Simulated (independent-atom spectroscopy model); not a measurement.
Electron backscattering and penetration of PrBrO

Material: PrBrO, density 6.368 g/cm³ (from a cell in the Crystallography Open Database). Monte Carlo simulation with 6000 electron tracks, free-atom Dirac elastic cross sections and the Joy-Luo stopping power; no straggling, secondaries or channelling.

Beam tilt 0° from the normal.

| beam (keV) | backscatter coefficient | mean exit energy / beam energy | depth holding 99 % of tracks (nm) | median deposition depth (nm) | radius holding 90 % of exits (nm) |
| --- | --- | --- | --- | --- | --- |
| 15 | 0.37 | 0.73 | 940 | 280 | 510 |
| 20 | 0.38 | 0.73 | 1500 | 440 | 780 |
| 50 | 0.39 | 0.73 | 6500 | 1900 | 3700 |

Run: 3.2 s of CPU time on 1 thread of Intel(R) Xeon(R) Processor @ 2.60GHz (shared host), peak memory 0.87 GiB.
